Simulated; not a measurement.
AlAg in space group Cmcm (No. 63; Ag on 4c, Al on 4c), PBEsol in a plane-wave PAW code, all energies at zero smearing, with the estimated change up to a 700 eV cutoff added, with one set of potentials and settings (totals compare only within such a set). Cell of 4 atoms (2 Ag, 2 Al): -16093.634 eV.

| element | reference phase | E (eV/atom) |
|---|---|---|
| Ag | P6_3/mmc, 4 atoms in the cell | -7522.3024 |
| Al | Fm-3m, 1 atoms in the cell | -524.5512 |

Formation energy per atom, worked out: (-16093.634 − 2×(-7522.3024) − 2×(-524.5512))/4 = 0.018 eV/atom (2 kJ per mol of atoms), at 0 K, without zero-point energy or fitted corrections.

The start of the workflow was typed in or built on a structure type; neither database checked (COD, Materials Project) lists it. Its standing as an ambient phase is unchecked. The cell was relaxed with PBEsol under the symmetry of its start; whether a distortion lowers the energy is not shown. The run is not spin-polarised. The references are the lowest solids computed at this level, not always the standard phases.

Potentials: the earlier of the program's two PAW sets. The files were generated under PBE; for other functionals the program regenerates the frozen cores, and for LDA and PBEsol the local potential too.
